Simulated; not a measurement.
## How far is this AlCu3 from the hull?

These are results of DFT PBE, scalar-relativistic, plane waves, PAW, not measurements. All cells share a 420 eV cutoff and Γ-centred k meshes spaced at most about 0.3 Å⁻¹ (about 0.25 or finer for metals, 2π included). No spin polarisation.

The zero of energy is the elements' standard structures at the same level; no fitted shifts are applied.

These are static total energies at zero pressure.

The competitors are the elements and 6 reference phases of this chemical system (from databases or known types: Al2Cu, Al3Cu, Al3Cu2, Al4Cu9, AlCu, AlCu3), relaxed at the same level; other known phases may be missing.

The candidate was reached from: Al and Cu ordered on fcc sites.

```cif
data_structure
_symmetry_space_group_name_H-M 'P 1'
_symmetry_Int_Tables_number 1
_cell_length_a 2.7485
_cell_length_b 3.4441
_cell_length_c 5.3279
_cell_angle_alpha 90.000
_cell_angle_beta 90.000
_cell_angle_gamma 90.000
_cell_volume 50.44
loop_
_atom_site_label
_atom_site_type_symbol
_atom_site_fract_x
_atom_site_fract_y
_atom_site_fract_z
_atom_site_occupancy
Al1 Al 0.50000 0.50000 0.00000 1
Cu1 Cu 0.00000 0.00000 0.74627 1
Cu2 Cu 0.00000 0.00000 0.25373 1
Cu3 Cu 0.50000 0.50000 0.50000 1
```

Question: Where does it stand against these competitors?

Answer: Not the lowest form: another structure of the same formula lies lower. Its formation energy is -0.139 eV/atom. The lowest competing phase at this composition is this:

| phase | space group | source | share of atoms | ΔE_f (eV/atom) |
| --- | --- | --- | --- | --- |
| AlCu3 | Pmmn (No. 59) | Materials Project | 1.0000 | -0.192 |

The candidate lies 53 meV/atom above this phase. The candidate matches no cell in the subsets of the Crystallography Open Database and the Materials Project at hand. It is metastable at best. Whether it is a true minimum wasn't tested by phonons.
